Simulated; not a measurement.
PtS2:
Space group R3m, hexagonal axes (No. 160); a = b = 3.434 Å, c = 14.665 Å, α = β = 90.00°, γ = 120.00°

```
atom  site  symmetry       x       y       z
----  ----  --------  ------  ------  ------
Pt      3a        3m  0.0000  0.0000  0.0024
S       3a        3m  0.0000  0.0000  0.7606
S       3a        3m  0.0000  0.0000  0.5703
```
(The calculation used a cell of 3 atoms; values per cell refer to that cell.)

Relaxed with LDA.

**Question.** Decompose the optical modes at the zone centre into irreducible representations, and say which are infrared and Raman allowed.

**Answer.** Point group 3m: Γ_opt = 2A1 + 2E. Infrared: A1, E. Raman: A1, E.

**Question.** Assign frequencies (DFPT, the unnamed program at the LDA level (PAW)).

**Answer.** E 84, E 156, A1 185, A1 291 cm⁻¹.

The cell is a constructed one: a structure type filled with these elements; neither database checked (COD, Materials Project) lists it. COD files the formula under space group No. 164. Its standing as an ambient phase is unchecked. The cell was relaxed with LDA under the symmetry of its start; whether a distortion lowers the energy is not shown. No spin polarisation was allowed. A crystal of weakly bound layers computed without a dispersion correction: the cell and the soft elastic constants depend strongly on that. As this level gives no gap, phonon frequencies hold no LO–TO term and depend on the k-mesh and smearing (Fermi–Dirac, 0.1 eV here). Spin–orbit coupling is left out wherever it is not named.

Potentials: the earlier of the program's two PAW sets. The files were generated under PBE; for other functionals the program regenerates the frozen cores, and for LDA and PBEsol the local potential too.
